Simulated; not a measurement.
Consider the following.

ZrIr$_{3}$:
```
ZrIr3
1.0
    3.97692     0.00000     0.00000
    0.00000     3.97692     0.00000
    0.00000     0.00000     3.97692
Zr Ir
1 3
Direct
  0.00000   0.00000   0.00000
  0.50000   0.50000   0.00000
  0.00000   0.50000   0.50000
  0.50000   0.00000   0.50000
```

This is the PBE-relaxed structure.

All from PBE (plane waves, PAW), unless another level is named. Predict the density of states at the Fermi level.

0.73 states/eV per atom (mean over ±0.08 eV).

What about the formation energy from the elements (no fitted shifts)?

-735 meV/atom.

Space group Pm-3m (Cu3Au type). The first step of the workflow began from a Materials Project structure, measured or hypothetical; the Crystallography Open Database files this formula in space group No. 221, but the cells were not matched. Whether it is the stable phase at ambient conditions was not checked. The PBE relaxation kept the symmetry of its start; whether a distortion lowers the energy is not shown. The run is not spin-polarised. The references are the lowest solids computed at this level, not always the standard phases. Scalar-relativistic: spin–orbit coupling is off unless named, which matters more the heavier the elements.

Potentials: the later of the program's two PAW sets.
